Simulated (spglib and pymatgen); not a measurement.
```cif
data_PdTe2
_chemical_formula_sum 'Te2 Pd1'
_space_group_name_H-M_alt 'P-3m1'
_space_group_IT_number 164
_space_group_name_Hall '-P 3 2"'
_cell_length_a 4.07009
_cell_length_b 4.07009
_cell_length_c 5.23308
_cell_angle_alpha 90.000
_cell_angle_beta 90.000
_cell_angle_gamma 120.000
loop_
_atom_site_label
_atom_site_type_symbol
_atom_site_symmetry_multiplicity
_atom_site_Wyckoff_symbol
_atom_site_fract_x
_atom_site_fract_y
_atom_site_fract_z
_atom_site_occupancy
Te1 Te 2 d 0.33333 0.66667 0.26109 1
Pd1 Pd 1 a 0.00000 0.00000 0.00000 1
```

**Question.** How many optical modes are there at Γ, of which symmetry, and which show in IR and Raman spectra?

**Answer.** Point group -3m, 3 atoms in the primitive cell, 9 modes. Γ = A1g + Eg + 2A2u + 2Eu. Acoustic: A2u + Eu. IR active: A2u + Eu. Raman active: A1g + Eg. Silent: none. (Labels as in phonopy's character tables, standard setting.)

**Question.** State what symmetry allows for the dielectric, piezoelectric and elastic tensors.

**Answer.** 
```
Quantity                                                                                               Value
------------------------  ----------------------------------------------------------------------------------
Point group                                                                                              -3m
Centre of inversion                                                                                      yes
Chiral (Sohncke) group                                                                                    no
Spontaneous polarisation                                                                           forbidden
Dielectric tensor                                                      2 independent; non-zero ε11, ε22, ε33
Piezoelectric tensor                                                                                all zero
Elastic tensor            6 independent; non-zero C11, C12, C13, C14, C22, C23, C24, C33, C44, C55, C56, C66
```

(Cartesian frame: a along x, b in the xy plane; Voigt indices.)

Structure: Materials Project mp-782, relaxed with DFT. Analysis: spglib and pymatgen, 0.01 Å.
